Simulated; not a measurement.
Single point with r2SCAN, no spin polarisation. Cutoff 500 eV, PAW datasets, 4×4×4 Γ-centred k mesh, tetrahedron filling.

Computed maps in the lattice plane spanned by b (left to right, 6.38 Å, 19 points from zero) and c (bottom to top, 6.38 Å, 19 points from zero), 90° apart, at height 0.500 along a. The fields are smooth PAW ones with compensation charges, not the true ones near nuclei.

Valence density. Digits on a logarithmic scale: 0 up to 0.03 e/Å³, each further digit a factor of 1.6, 9 from 1.3 e/Å³ up:
```
4589999964469999985
3469999753357999964
2346776532235677643
1123444432234444321
1112345543345543211
1112345665566543211
2222346777777643222
3322346799997643223
4432235799997532234
4432235799997532234
3322346799997643223
2222346777777643222
1112345665566543211
1112345543345543211
1123444432234444321
2346776532235677643
3469999753357999964
4589999964469999985
4589999974479999985
```

ELF. Ten even steps from '0' (0.04) to '9' (0.77):
```
1246676531135676642
1235665421124566532
0123432100001234321
0011110000000011110
0000013320023310000
0000146642246641000
1000146654456641000
1100024553355420001
1100002431134200001
1100002431134200001
1100024553355420001
1000146654456641000
0000146642246641000
0000013320023310000
0011110000000011110
0123432100001234321
1235665421124566532
1246676531135676642
1246897531135798642
```

Problem. The cell is Hg₃AsO₄. Which atoms lie within 0.2 Å of this plane, and where (fractions of b and c)?

Solution. Hg at (0.25, 0.00), Hg at (0.75, 0.00), As at (0.50, 0.50). The whole cell:
```
O Hg As
1.0
     6.38289    0.00000    0.00000
     0.00000    6.38289    0.00000
     0.00000    0.00000    6.38289
O Hg As
8 6 2
Direct
  0.35000 0.35000 0.35000
  0.85000 0.15000 0.15000
  0.65000 0.65000 0.35000
  0.15000 0.85000 0.15000
  0.35000 0.65000 0.65000
  0.85000 0.85000 0.85000
  0.65000 0.35000 0.65000
  0.15000 0.15000 0.85000
  0.50000 0.25000 0.00000
  0.75000 0.00000 0.50000
  0.50000 0.75000 0.00000
  0.25000 0.00000 0.50000
  0.00000 0.50000 0.25000
  0.00000 0.50000 0.75000
  0.00000 0.00000 0.00000
  0.50000 0.50000 0.50000
```

Origin: a known structure type with other elements, at an estimated volume, so it need not be a known compound. Caveats: empty levels are not fully converged; many states at the Fermi level without spin polarisation, so a magnetic state may lie lower; atoms or cell far from equilibrium.

Time and hardware: the run behind this (16 atoms in its input) took 2.8 min on one thread (processor not recorded). The program was a development build.
